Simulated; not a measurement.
Relaxed-ion elastic tensor of Nb$_{2}$SiN in space group P6_3/mmc (No. 194; Si on 2d, Nb on 4f, N on 2a) in GPa (Voigt order), PBEsol (plane waves, PAW); density 7.04 g/cm³, 13.44 Å³ per atom.

|  | 1 | 2 | 3 | 4 | 5 | 6 |
|---|---|---|---|---|---|---|
| 1 | 287 | 177 | 196 | 0.0 | 0.0 | 0.0 |
| 2 | 177 | 287 | 196 | 0.0 | 0.0 | 0.0 |
| 3 | 196 | 196 | 318 | 0.0 | 0.0 | 0.0 |
| 4 | 0.0 | 0.0 | 0.0 | 179 | 0.0 | 0.0 |
| 5 | 0.0 | 0.0 | 0.0 | 0.0 | 179 | 0.0 |
| 6 | 0.0 | 0.0 | 0.0 | 0.0 | 0.0 | 54.9 |

Question: Is the crystal mechanically stable?

Answer: Yes: the smallest eigenvalue of C is 54.9 GPa.

Question: Work out the Voigt, Reuss and Hill averages.

Answer: K_V = 226, K_R = 224, K_H = 225; G_V = 104, G_R = 74.8, G_H = 89.5 GPa.

Question: Give Young's modulus, Poisson's ratio, Pugh's ratio and the universal anisotropy index.

Answer: E = 9KG/(3K + G) = 237 GPa; ν = 0.32; K/G = 2.51 (ductile by the Pugh limit of 1.75); A_U = 5G_V/G_R + K_V/K_R − 6 = 1.96.

Question: Estimate the sound speeds and the Debye temperature.

Answer: v_l = √((K + 4G/3)/ρ) = 6990 m/s, v_t = √(G/ρ) = 3560 m/s, mean 3990 m/s; Θ = (h/k)(3n/4πV)^(1/3) v_m = 500 K.

Question: How much does each axis shrink under pressure?

Answer: Linear compressibilities β_i = Σ_j S_ij (j = 1 to 3): x 1.7, y 1.7, z 1.0 per TPa.

The start of the workflow was typed in or built on a structure type; neither database checked (COD, Materials Project) lists it. Its standing as an ambient phase is unchecked. Symmetry was held in the PBEsol relaxation; its stability against distortions is not shown here. The workflow began spin-polarised and lost its moments. As this level gives no gap, shear constants depend on the k-mesh and smearing (Fermi–Dirac, 0.1 eV here). On the denser mesh and wider smearing of the elastic run this cell carries a stress of 0.5 GPa.

Potentials: the earlier of the program's two PAW sets. The files were generated under PBE; for other functionals the program regenerates the frozen cores, and for LDA and PBEsol the local potential too.
